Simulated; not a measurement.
Method: PBE, scalar-relativistic; no spin polarisation; PAW, 600 eV, 10×10×10 k-mesh, Gaussian smearing of 0.05 eV; PAW files: the program's generated set soft_2.

The calculation on XSe, where X is one element, gave:

```json
{
 "Space group": "Fm-3m (No. 225)",
 "Conventional cell": "a = 6.314 Å, b = 6.314 Å, c = 6.314 Å, α = 90.00°, β = 90.00°, γ = 90.00°",
 "Volume": "31.47 Å³/atom",
 "Band gap": "zero (metallic)",
 "Density of states at the Fermi level": "0.72 states/(eV·atom)",
 "Bader charges": "X 1.57; Se -1.57 e",
 "f electrons (orthogonalised atomic orbitals)": "X 0.47",
 "Formation energy from the elements (0 K, uncorrected)": "-1.87 eV/atom",
 "Bulk modulus (Birch–Murnaghan)": "63 GPa",
 "Pressure derivative B0′": "5.5"
}
```

Sites: X on 4b, Se on 4a.

Which element is X?
A. Ra
B. Pa
C. Fr
D. Ac

D. X is Ac, so the compound is AcSe.

The structure was built from a prototype; whether the compound forms in it isn't claimed.

Scalar-relativistic only: spin–orbit splittings of the heavy atoms' levels are missing. The cell is a metal with an odd number of electrons, and spin polarisation wasn't tried.

Cost: 8 of the runs behind this (PBE single point; inputs of 2 atoms) took 2.2 to 11 s of wall time each (median 2.4 s), on 2 threads of Intel Xeon 6975P-C (Granite Rapids). The hosts were shared with other jobs. The program was a development build.
